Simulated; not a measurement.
A run. Input:

Input:
```yaml
crystal:
  lattice:
    - [1.7934150904, -2.0337623036, 0.0]
    - [1.7934150904, 2.0337623036, 0.0]
    - [0.0, 0.0, 3.7659930902]
  atoms:
    - { symbol: Ti, position: [0.5, 0.5, 0.0] }
    - { symbol: Si, position: [0.0, 0.0, 0.5] }
kpoints:
  mp_grid: { grid: [15, 15, 11] }
basis: { xc_grid: 2 }
hamiltonian:
  xc: lda
  pseudopotentials: { paw: { folder: ./paw }, kind: paw }
scf:
  occupations: { method: gaussian, width: 0.05 }
relax:
  f_tol: 0.002
  max_steps: 60
  cell: { stress_tol: 0.015 }
output: { eigenvalues: true }
```

Output (shortened):

```
Pseudopotential: Ti, paw, valence charge 12
Pseudopotential: Si, paw, valence charge 4
Functional definition: SPW92
Crystal: 2 atoms, lattice volume = 27.472 Å³
Basis set: ecut = 420 eV, 547 PW (Γ), exchange–correlation on 40×40×54 points (8 copies of the dense FFT grid, shifted against one another)
Bands: 12, of which v1, the nominal top of the filled ones, is band 8 counted from 1 (7 counted from 0)
Symmetry: 8 space group operations
Space group: Cmmm (ITA 65), of the structure as read, at distance tolerance 3.0e-5 Å
k-points: 384 of 2475
SCF 1 converged in 7 iterations: F = -3060.221045 eV  dr2 = 1.06e-9
relax step   1: F+E_penalty+E_count = -3060.22104489 eV  Δ(F+E_penalty+E_count) = +0.000e0 eV  max|allowed force component| = 0.0 eV/Å  Δτ_max = 0.0000 Å  P = +0.211 GPa  Ω = 27.472 Å³  (7 SCF iters, dr2 threshold 1.00e-7 eV, accepted)
Crystal: 2 atoms, lattice volume = 27.526 Å³
SCF 2 converged in 6 iterations: F = -3060.221433 eV  dr2 = 1.37e-12
relax step   2: F+E_penalty+E_count = -3060.22143348 eV  Δ(F+E_penalty+E_count) = -3.886e-4 eV  max|allowed force component| = 0.0 eV/Å  Δτ_max = 0.0000 Å  P = -0.026 GPa  Ω = 27.526 Å³  energy of the carried Pulay correction = -6.231e-6 eV  (6 SCF iters, dr2 …
Crystal: 2 atoms, lattice volume = 27.492 Å³
Basis set: ecut = 420 eV, 551 PW (Γ), exchange–correlation on 40×40×54 points (8 copies of the dense FFT grid, shifted against one another)
the search or the solves at the SCF's close seem to have found levels that the self-consistency loop had missed (the run counts 1) …
SCF 3 converged in 6 iterations: F = -3060.221481 eV  dr2 = 1.59e-12
relax step   3: F+E_penalty+E_count = -3060.22148091 eV  Δ(F+E_penalty+E_count) = -4.743e-5 eV  max|allowed force component| = 0.0 eV/Å  Δτ_max = 0.0000 Å  P = +0.267 GPa  Ω = 27.492 Å³  energy of the carried Pulay correction = +1.305e-6 eV  (6 SCF iters, dr2 …
Crystal: 2 atoms, lattice volume = 27.540 Å³
SCF 4 converged in 6 iterations: F = -3060.221534 eV  dr2 = 4.54e-13
relax step   4: F+E_penalty+E_count = -3060.22153354 eV  Δ(F+E_penalty+E_count) = -5.263e-5 eV  max|allowed force component| = 0.0 eV/Å  Δτ_max = 0.0000 Å  P = -0.044 GPa  Ω = 27.540 Å³  energy of the carried Pulay correction = -6.761e-6 eV  (6 SCF iters, dr2 …
Crystal: 2 atoms, lattice volume = 27.533 Å³
SCF 5 converged in 7 iterations: F = -3060.221536 eV  dr2 = 2.00e-16
relax step   5: F+E_penalty+E_count = -3060.22153601 eV  Δ(F+E_penalty+E_count) = -2.467e-6 eV  max|allowed force component| = 0.0 eV/Å  Δτ_max = 0.0000 Å  P = -0.001 GPa  Ω = 27.533 Å³  energy of the carried Pulay correction = -5.635e-6 eV  (7 SCF iters, dr2 …
Crystal: 2 atoms, lattice volume = 27.533 Å³
SCF 6 converged in 8 iterations: F = -3060.221542 eV  dr2 = 1.01e-18
relax step   6: F+E_penalty+E_count = -3060.22154196 eV  Δ(F+E_penalty+E_count) = -5.956e-6 eV  max|allowed force component| = 0.0 eV/Å  Δτ_max = 0.0000 Å  P = -0.001 GPa  Ω = 27.533 Å³  stress off target by 1.16e-2 GPa  SCF on the basis re-selected at this …
SCF converged after 8 iterations
Stability not checked: this state was not tested for a lower state beside it, because too few of the mixer's solves of this state at the end of the SCF gave a …
Free energy (F): -3060.221542 eV
Harris-Foulkes:  -3060.221542 eV  (|F-HF|=4.55e-13)
Internal energy: -3060.220329 eV  (E = F + TS)
E sigma→0 (E₀):  -3060.220935 eV
Entropy (-TS):   -0.001213 eV (-0.607 meV/atom)
Fermi energy:    14.020388 eV
--- Per-component energies (eV) ---
  E_band       = -115.564278
  E_kinetic    = 327.821152
  E_local      = -992.199807  (includes V_loc(G=0)·N_el)
  E_nonlocal   = 89.463786
  E_hartree    = 417.079959
  E_xc         = -174.061070
  E_vxc        = -196.934001  (∫ρ·V_xc dr)
  E_paw        = -1479.518639  (= ΣΔE_a)
  E_vpaw       = -177.875273  (= ΣTr[D̂ρ^β])
  E_aug_tail   = -0.000052  (compensation charges beyond the density's cutoff)
  E_ewald      = -1249.215939
  E_core_change = 0.410281  (= ΣΔE_core)
  E_smearing   = -0.001213  (= −TS)
  E_closure    = 0.000000  (closes the sum)
  Σ components = -3060.221542   (vs F -3060.221542, Δ=0.00e0)
--- Forces (eV/Å), atoms counted from 1 ---
  atom   1  Ti     0.00000000     0.00000000     0.00000000
  atom   2  Si     0.00000000     0.00000000     0.00000000
  max |Σ_I F_I| component: 0.0 eV/Å
--- Stress (GPa, compression-positive) ---
       -0.011573       0.000000       0.000000
        0.000000      -0.001497       0.000000
        0.000000       0.000000       0.008894
  P = ⅓ Tr σ = -0.0014 GPa (-0.014 kbar)
--- Band table (eV; the first three rows and the last of 384) ---
  k-point 0: bands = ["-41.9882", "-18.7311", "-18.2294", "-18.1130", "1.9478", "11.4058", "12.2491", "12.7204", "15.8197", "16.4447", "17.1982", "19.6402"]
  k-point 1: bands = ["-41.9880", "-18.7355", "-18.2292", "-18.1128", "2.0302", "10.7735", "12.7429", "12.7464", "15.7034", "16.3742", "17.2039", "19.8716"]
  k-point 2: bands = ["-41.9874", "-18.7473", "-18.2288", "-18.1124", "2.2670", "9.7906", "12.8047", "13.3696", "15.4345", "16.2022", "17.2186", "20.4775"]
  k-point 383: bands = ["-41.7987", "-18.8071", "-18.7192", "-18.5848", "8.7018", "9.9030", "10.4354", "11.6350", "15.8142", "16.6724", "16.9590", "18.2246"]
--- Relaxed structure (5 steps of the walk, 5 accepted, 1 SCFs on fresh bases) ---
  F+E_penalty+E_count = -3060.22154196 eV   max|allowed force component| = 0.0 eV/Å   (the final SCF, on the basis selected at the relaxed cell)
  cell:  # Å, volume = 27.5326 Å³
    - [1.788019238927386, -2.0464789211482275, 0.0]
    - [1.788019238927386, 2.0464789211482275, 0.0]
    - [0.0, 0.0, 3.7621675243498767]
  atoms:
    - { symbol: Ti, position: [0.5, 0.5, 0.0] }
    - { symbol: Si, position: [0.0, 0.0, 0.5] }
```

Cost: around 21 core-seconds (rough) on shared cores.

The workflow started from a Materials Project entry (that database holds measured and hypothetical structures alike); the Crystallography Open Database copy checked does not list it. COD files the formula under space group No. 25. Whether it is the stable phase at ambient conditions was not checked. The cell was relaxed with LDA under the symmetry of its start; whether a distortion lowers the energy is not shown. No spin polarisation was allowed.

Potentials: the earlier of the program's two PAW sets. The files were generated under PBE; for other functionals the program regenerates the frozen cores, and for LDA and PBEsol the local potential too.

The program is a plane-wave DFT code.
